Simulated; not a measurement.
PbS:
```xyz
4
Lattice="2.0560 -5.8132 0.0000 2.0560 5.8132 0.0000 0.0000 0.0000 4.2675" Properties=species:S:1:pos:R:3 pbc="T T T"
Pb     2.0560    -4.3395     3.2006
Pb     2.0560     4.3395     1.0669
S      2.0560    -1.6359     3.2006
S      2.0560     1.6359     1.0669
```

Relaxed with PBE+D3(BJ).

Map the electron localisation function on the plane through (0.873, 0.127, 0.750) spanned by u = [1, 1, 0] and v = [1, -1, 0] in lattice vectors, from PBE+D3(BJ) in a plane-wave PAW code.

x is the fraction of u, y of v (the angle between them is 90°; rows are the nearest grid lines); atoms in the plane: Pb at (0.00, 0.00), Pb at (0.50, 0.50), S at (0.00, 0.77), S at (0.50, 0.27).
```
|   :==-:.    .:-==:   |
|::-==-:.      .:-==-::|
|===--:..      ..:--===|
|+++=-:..      ..:-=+++|
|@@@@@%*=.    .=*%@@@@@|
|  =%@@%*-.  .-*%@@%=  |
| .*@@@%*:.  .:*%@@@*. |
|@@@@@%+:.    .:+%@@@@@|
|#*+=:.   ....   .:=+*#|
|     .-=++++++=-.     |
|    :-=++++++++=-:    |
|   .-=+=:    :=+=-.   |
|   .:===:    :===:.   |
|    .::--====--::.    |
|     ..::::::::..     |
|   .-+*%%@@@@%%*+-.   |
|  .=*%@@%*==*%@@%*=.  |
|  .=#@@@%-  -%@@@#=.  |
|  .-*%@@@%##%@@@%*-.  |
|    .-*#%@@@@%#*-.    |
|==-:.   ......   .:-==|
|++++==:.      .:==++++|
|::-++=-:.    .:-=++-::|
|   :==-:.    .:-==:   |
```
Scale: ten equal steps from 0.002 (start of ' ') to 0.874 (end of '@'), in the order ' .:-=+*#%@'; x runs from 0.000 to 1.00, y from 0.000 (bottom) to 1.00 (top).

The density is the valence pseudo-density with augmentation charge, so density and ELF within about 1 Å of a nucleus are not all-electron values.

Space group Cmcm. The first step of the workflow began from a Materials Project structure, measured or hypothetical; the Crystallography Open Database copy checked does not list it. It is not the phase usual at ambient conditions (space group No. 225). Symmetry was held in the PBE+D3(BJ) relaxation; of distortions, only those at the zone centre were tested. Spin–orbit coupling is left out wherever it is not named.

Potentials: the later of the program's two PAW sets.
